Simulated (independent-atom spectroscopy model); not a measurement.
**X-ray reflectivity of Al / MgO**

Model calculation of the specular X-ray reflectivity by Parratt recursion with Névot-Croce roughness and Henke factors; no beam divergence or background; θ is the grazing angle of incidence, not 2θ. Photon energy 8047.8 eV; layers from the top.

```tsv
layer	density (g/cm³)	thickness (nm)	roughness of its top (nm)
Al	2.57	9.8	0.75
MgO	3.58	substrate	0.79
```

```
θ (°)  log₁₀ R
  0.1    -0.01
 0.15    -0.01
  0.2    -0.02
 0.25    -0.05
  0.3    -1.98
 0.35    -2.26
  0.4    -1.98
 0.45    -2.03
  0.5    -2.21
 0.55    -2.47
  0.6    -2.84
 0.65    -3.33
  0.7    -3.83
 0.75    -3.84
  0.8    -3.66
 0.85    -3.59
  0.9    -3.63
 0.95    -3.77
    1    -4.01
 1.05    -4.34
  1.1    -4.77
 1.15    -5.08
  1.2    -5.00
 1.25    -4.86
  1.3    -4.81
 1.35    -4.87
  1.4    -5.01
 1.45    -5.25
  1.5    -5.58
 1.55    -5.98
  1.6    -6.22
 1.65    -6.15
  1.7    -6.04
 1.75    -6.02
  1.8    -6.10
 1.85    -6.25
  1.9    -6.50
 1.95    -6.83
    2    -7.20
 2.05    -7.41
```

The reflectivity stays below one half from 0.3° on. Away from its ends the grid shows 4 minima deeper than 0.02 in log₁₀ R, and log₁₀ R is -7.4 at 2.05°.
